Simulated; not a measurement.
NaF:
```
NaF
1.0
    0.00000     2.31443     2.31443
    2.31443     0.00000     2.31443
    2.31443     2.31443     0.00000
Na F
1 1
Direct
  0.00000   0.00000   0.00000
  0.50000   0.50000   0.50000
```

Cartesian axes are those of the cell as given.

Question: Give the high-frequency dielectric tensor and the Born effective charge tensors of the independent atoms from DFPT, PBEsol (plane waves, PAW).

Answer: 
ε∞:
```
1.90  0.00  0.00
0.00  1.90  0.00
0.00  0.00  1.90
```
Z* of atom 1 (Na), rows: field, columns: displacement, in e:
```
1.01  0.00  0.00
0.00  1.01  0.00
0.00  0.00  1.01
```
Z* of atom 2 (F), rows: field, columns: displacement, in e:
```
-1.01   0.00   0.00
 0.00  -1.01   0.00
 0.00   0.00  -1.01
```

Space group Fm-3m (rock salt). The PBEsol relaxation kept the symmetry of its start; phonons on a q-mesh show no instability.

Potentials: the later of the program's two PAW sets.
